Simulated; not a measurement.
TaS$_{2}$:
Space group P-3m1 (No. 164); a = b = 3.291 Å, c = 5.722 Å, α = β = 90.00°, γ = 120.00°

| atom | site | symmetry | x | y | z |
|---|---|---|---|---|---|
| Ta | 1a | -3m. | 0.0000 | 0.0000 | 0.0000 |
| S | 2d | 3m. | 0.3333 | 0.6667 | 0.2686 |

Relaxed at zero pressure with DFT-LDA with PAW potentials.

**Question.** The volume is raised by 3 % and shape and atoms relax at that volume. What pressure results, and how do the axes share the change?

**Answer.** -1.2 GPa; a 0.4 %, b 0.4 %, c 2.1 %; the energy rises by 2 meV/atom.

**Question.** Give the new structure.

**Answer.** 
Space group P-3m1 (No. 164); a = b = 3.305 Å, c = 5.843 Å, α = β = 90.00°, γ = 120.00°

```tsv
atom	site	symmetry	x	y	z
Ta	1a	-3m.	0.0000	0.0000	0.0000
S	2d	3m.	0.3333	0.6667	0.2625
```

The phase is kept; no other phase was compared at this pressure.

The cell was relaxed with LDA under the symmetry of its start. No spin polarisation was allowed. The volume moved by -17 % from the start of the relaxation. A crystal of weakly bound layers computed without a dispersion correction: the cell and the soft elastic constants depend strongly on that. Scalar-relativistic: spin–orbit coupling is off unless named, which matters more the heavier the elements.

Potentials: the later of the program's two PAW sets.
